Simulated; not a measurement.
MgSe:
```
MgSe
1.0
    0.00000     2.75417     2.75417
    2.75417     0.00000     2.75417
    2.75417     2.75417     0.00000
Mg Se
1 1
Direct
  0.00000   0.00000   0.00000
  0.50000   0.50000   0.50000
```

Relaxed with PBE. Special points in fractions of this cell's reciprocal vectors: Γ (0.000, 0.000, 0.000); X (0.500, 0.000, 0.500); U (0.625, 0.250, 0.625); K (0.375, 0.375, 0.750); L (0.500, 0.500, 0.500); W (0.500, 0.250, 0.750).

Problem. List the band energies nearest the valence-band maximum at these points for plane-wave PAW PBE.

Solution. In eV from the valence-band maximum; about four levels below and three above (degenerate sets whole), none deeper than 8.9 eV; points with the same levels are listed once.

```
k              below                above
-  -----------------  -------------------
Γ     0.00 0.00 0.00  2.40 7.43 7.43 7.43
X  -4.09 -1.71 -1.71      1.77 4.06 11.45
U  -3.61 -3.21 -1.37       3.02 6.25 8.82
L  -4.77 -0.55 -0.55       3.80 6.08 6.08
W  -3.17 -3.17 -2.46  4.43 6.89 7.53 7.53
```

Space group Fm-3m (rock salt). Symmetry was held in the PBE relaxation. Spin–orbit coupling is left out wherever it is not named.

Potentials: the later of the program's two PAW sets.
